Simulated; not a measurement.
An unnamed-code run. Input:

Unnamed-code input:
```yaml
crystal:
  lattice:
    - [5.44, 0.0, 0.0]
    - [0.0, 4.0, 0.0]
    - [0.0, 0.0, 7.57]
  atoms:
    - { symbol: Ge, position: [0.287, 0.75, 0.605] }
    - { symbol: Ge, position: [0.713, 0.25, 0.395] }
    - { symbol: Ge, position: [0.213, 0.25, 0.105] }
    - { symbol: Ge, position: [0.787, 0.75, 0.895] }
    - { symbol: Rh, position: [0.971, 0.75, 0.207] }
    - { symbol: Rh, position: [0.029, 0.25, 0.793] }
    - { symbol: Rh, position: [0.529, 0.25, 0.707] }
    - { symbol: Rh, position: [0.471, 0.75, 0.293] }
    - { symbol: Rh, position: [0.837, 0.75, 0.571] }
    - { symbol: Rh, position: [0.163, 0.25, 0.429] }
    - { symbol: Rh, position: [0.663, 0.25, 0.071] }
    - { symbol: Rh, position: [0.337, 0.75, 0.929] }
kpoints:
  mp_grid: { grid: [5, 6, 3] }
basis: { xc_grid: 2 }
hamiltonian:
  xc: lda
  pseudopotentials: { kind: paw }
scf:
  occupations: { method: gaussian, width: 0.05 }
relax:
  f_tol: 0.02
  max_steps: 150
  cell: {}
output: { eigenvalues: true }
```

Output (shortened):

```
Relaxation: its limit of steps is 150 (relax.max_steps)
Pseudopotentials: kind: paw
Pseudopotential: Ge, paw, valence charge 14
Pseudopotential: Rh, paw, valence charge 17
Functional definition: SPW92
Crystal: 12 atoms, lattice volume = 164.723 Å³
Basis set: ecut = 420 eV, 3195 PW (Γ), exchange–correlation on 80×54×108 points (8 copies of the dense FFT grid, shifted against one another)
Bands: 116, of which v1, the nominal top of the filled ones, is band 96 counted from 1 (95 counted from 0)
Symmetry: 8 space group operations
Space group: Pnma (ITA 62), of the structure as read, at distance tolerance 5.5e-5 Å
k-points: 24 of 90
PAW frozen core: Ge, regenerated for the run's functional, and the local potential with it
PAW frozen core: Rh, regenerated for the run's functional, and the local potential with it
Initial wavefunctions: pseudopotential atomic-orbital guess
Eigensolver: davidson
Functional: x = slater, c = lda
all-band conjugate gradients solve this SCF's bands
SCF 1 converged in 7 iterations: F = -67097.811524 eV  dr2 = 3.47e-8
relax step   1: F+E_penalty+E_count = -67097.81152417 eV  Δ(F+E_penalty+E_count) = +0.000e0 eV  max|allowed force component| = 1.920e-1 eV/Å  Δτ_max = 0.0000 Å  P = -5.781 GPa  Ω = 164.723 Å³  (7 SCF iters, dr2 threshold 1.00e-7 eV, accepted)
density extrapolation: transplant  |δρ|_rms = 5.201e-2 e/Å³  SAD shift = 1.399e-1 e/Å³
Crystal: 12 atoms, lattice volume = 158.267 Å³
Basis set: ecut = 420 eV, 3121 PW (Γ), exchange–correlation on 80×54×108 points (8 copies of the dense FFT grid, shifted against one another)
Initial density: handed on by an earlier stage of this run
Initial wavefunctions: those handed on with the density
SCF 2 converged in 6 iterations: F = -67097.861865 eV  dr2 = 1.12e-6
relax step   2: F+E_penalty+E_count = -67097.86186466 eV  Δ(F+E_penalty+E_count) = -5.034e-2 eV  max|allowed force component| = 8.866e-2 eV/Å  Δτ_max = 0.0174 Å  P = +3.981 GPa  Ω = 158.267 Å³  energy of the carried Pulay correction = +3.369e-3 eV  (6 SCF …
density extrapolation: transplant  |δρ|_rms = 5.397e-2 e/Å³  SAD shift = 6.817e-2 e/Å³
Crystal: 12 atoms, lattice volume = 160.874 Å³
Basis set: ecut = 420 eV, 3145 PW (Γ), exchange–correlation on 80×54×108 points (8 copies of the dense FFT grid, shifted against one another)
SCF 3 converged in 6 iterations: F = -67097.895344 eV  dr2 = 2.77e-7
relax step   3: F+E_penalty+E_count = -67097.89534352 eV  Δ(F+E_penalty+E_count) = -3.348e-2 eV  max|allowed force component| = 6.526e-2 eV/Å  Δτ_max = 0.0128 Å  P = -0.179 GPa  Ω = 160.874 Å³  energy of the carried Pulay correction = +1.992e-3 eV  (6 SCF …
density extrapolation: transplant  |δρ|_rms = 5.315e-2 e/Å³  SAD shift = 8.383e-2 e/Å³
Crystal: 12 atoms, lattice volume = 160.753 Å³
SCF 4 converged in 6 iterations: F = -67097.897002 eV  dr2 = 1.59e-7
relax step   4: F+E_penalty+E_count = -67097.89700243 eV  Δ(F+E_penalty+E_count) = -1.659e-3 eV  max|allowed force component| = 1.147e-2 eV/Å  Δτ_max = 0.0128 Å  P = +0.003 GPa  Ω = 160.753 Å³  energy of the carried Pulay correction = +2.055e-3 eV  (6 SCF …
Crystal: 12 atoms, lattice volume = 160.753 Å³
Basis set: ecut = 420 eV, 3145 PW (Γ), exchange–correlation on 72×54×108 points (8 copies of the dense FFT grid, shifted against one another)
Initial wavefunctions: pseudopotential atomic-orbital guess (no wavefunctions were taken with the density)
SCF 5 converged in 6 iterations: F = -67097.894966 eV  dr2 = 2.55e-11
relax step   5: F+E_penalty+E_count = -67097.89496599 eV  Δ(F+E_penalty+E_count) = +2.036e-3 eV  max|allowed force component| = 1.158e-2 eV/Å  Δτ_max = 0.0000 Å  P = +0.002 GPa  Ω = 160.753 Å³  stress off target by 2.42e-2 GPa  SCF on the basis re-selected at …
SCF converged after 6 iterations
Free energy (F): -67097.894966 eV
Harris-Foulkes:  -67097.894966 eV  (|F-HF|=1.46e-11)
Internal energy: -67097.882744 eV  (E = F + TS)
E sigma→0 (E₀):  -67097.888855 eV
Entropy (-TS):   -0.012222 eV (-1.018 meV/atom)
Fermi energy:    20.517162 eV
--- Per-component energies (eV) ---
  E_band       = -846.750672
  E_kinetic    = 5077.398930
  E_local      = -20002.161653  (includes V_loc(G=0)·N_el)
  E_nonlocal   = 4589.934959
  E_hartree    = 7739.684268
  E_xc         = -2079.097832
  E_vxc        = -2503.729632  (∫ρ·V_xc dr)
  E_paw        = -35493.207973  (= ΣΔE_a)
  E_vpaw       = -3487.568844  (= ΣTr[D̂ρ^β])
  E_aug_tail   = 0.007491  (compensation charges beyond the density's cutoff)
  E_ewald      = -26943.054096
  E_core_change = 12.613162  (= ΣΔE_core)
  E_smearing   = -0.012222  (= −TS)
  E_closure    =  0.000000  (closes the sum)
  Σ components = -67097.894966   (vs F -67097.894966, Δ=0.00e0)
--- Forces (eV/Å), atoms counted from 1 ---
  atom   1  Ge    -0.00177147     0.00000000     0.01157705
  atom   2  Ge     0.00177147     0.00000000    -0.01157705
  atom   3  Ge     0.00177147     0.00000000     0.01157705
  atom   4  Ge    -0.00177147     0.00000000    -0.01157705
  atom   5  Rh     0.00177980     0.00000000    -0.00116926
  atom   6  Rh    -0.00177980     0.00000000     0.00116926
  atom   7  Rh    -0.00177980     0.00000000    -0.00116926
  atom   8  Rh     0.00177980     0.00000000     0.00116926
  atom   9  Rh    -0.00735823     0.00000000    -0.00118069
  atom  10  Rh     0.00735823     0.00000000     0.00118069
  atom  11  Rh     0.00735823     0.00000000    -0.00118069
  atom  12  Rh    -0.00735823     0.00000000     0.00118069
  max |Σ_I F_I| component: 3.47e-18 eV/Å
--- Stress (GPa, compression-positive) ---
        0.024150       0.000000       0.000000
        0.000000       0.005289       0.000000
        0.000000       0.000000      -0.023653
  P = ⅓ Tr σ = 0.0019 GPa (0.019 kbar)
  The stress holds the Pulay correction. Without it, at fixed plane waves, as pw.x and ABINIT print it: P = -0.0850 GPa
  The stress includes an estimate of the error left by incomplete SCF convergence (largest component -0.0001 GPa).
--- Band table (eV; the first three rows and the last of 24) ---
  k-point 0: bands = ["-57.7704", "-57.7527", "-57.7407", "-57.7345", "-57.6994", "-57.6883", "-57.6791", "-57.6787", "-25.9570", "-25.9088", "-25.8898", "-25.8794", "-25.8473", "-25.8321", "-25.8304", "-25.8063", "-25.8016", "-25.7688", "-25.7232", …
  k-point 1: bands = ["-57.7671", "-57.7588", "-57.7377", "-57.7352", "-57.6964", "-57.6909", "-57.6790", "-57.6788", "-25.9451", "-25.9141", "-25.8972", "-25.8759", "-25.8655", "-25.8601", "-25.8114", "-25.7811", "-25.7791", "-25.7646", "-25.7463", …
  k-point 2: bands = ["-57.7668", "-57.7514", "-57.7396", "-57.7357", "-57.7017", "-57.6907", "-57.6791", "-57.6787", "-25.9518", "-25.9175", "-25.9003", "-25.8862", "-25.8697", "-25.8380", "-25.8194", "-25.7979", "-25.7866", "-25.7693", "-25.7587", …
  k-point 23: bands = ["-57.7447", "-57.7447", "-57.7441", "-57.7441", "-57.6951", "-57.6951", "-57.6875", "-57.6875", "-25.9165", "-25.9165", "-25.8874", "-25.8874", "-25.8607", "-25.8607", "-25.8429", "-25.8429", "-25.7855", "-25.7855", "-25.7438", …
  band table: 116 of 116 bands, residual norms ≤ 1.0e-3 eV
--- Relaxed structure (4 steps of the walk, 4 accepted, 1 SCFs on fresh bases) ---
  F+E_penalty+E_count = -67097.89496599 eV   max|allowed force component| = 1.158e-2 eV/Å   (the final SCF, on the basis selected at the relaxed cell)
to start a new deck from the relaxed geometry:
  cell:  # Å, volume = 160.7534 Å³
    - [5.377234913815397, 0.0, 0.0]
    - [0.0, 3.976657740738232, 0.0]
    - [0.0, 0.0, 7.517665378990721]
  atoms:
    - { symbol: Ge, position: [0.29003772112361437, 0.7499999999999999, 0.6030910615336924] }
    - { symbol: Ge, position: [0.7099622788763853, 0.25, 0.3969089384663077] }
    - { symbol: Ge, position: [0.20996227887638547, 0.25, 0.10309106153369234] }
    - { symbol: Ge, position: [0.7900377211236144, 0.7499999999999999, 0.8969089384663077] }
    - { symbol: Rh, position: [0.9708257480987742, 0.7499999999999999, 0.20633601880018285] }
    - { symbol: Rh, position: [0.029174251901225502, 0.25, 0.7936639811998172] }
    - { symbol: Rh, position: [0.5291742519012254, 0.25, 0.7063360188001829] }
    - { symbol: Rh, position: [0.4708257480987745, 0.7499999999999999, 0.2936639811998171] }
    - { symbol: Rh, position: [0.8368112593360957, 0.7499999999999999, 0.5700210754076245] }
    - { symbol: Rh, position: [0.163188740663904, 0.25, 0.4299789245923755] }
    - { symbol: Rh, position: [0.663188740663904, 0.25, 0.07002107540762456] }
    - { symbol: Rh, position: [0.33681125933609596, 0.7499999999999999, 0.9299789245923756] }
```

Cost: around 2.1 core-minutes (rough) on shared cores.

The workflow started from an entry of the Crystallography Open Database (COD). Its standing as an ambient phase is unchecked. The cell was relaxed with LDA under the symmetry of its start; whether a distortion lowers the energy is not shown. The run is not spin-polarised. Scalar-relativistic: spin–orbit coupling is off unless named, which matters more the heavier the elements.

Potentials: the later of the program's two PAW sets.

The unnamed code is a plane-wave DFT program.
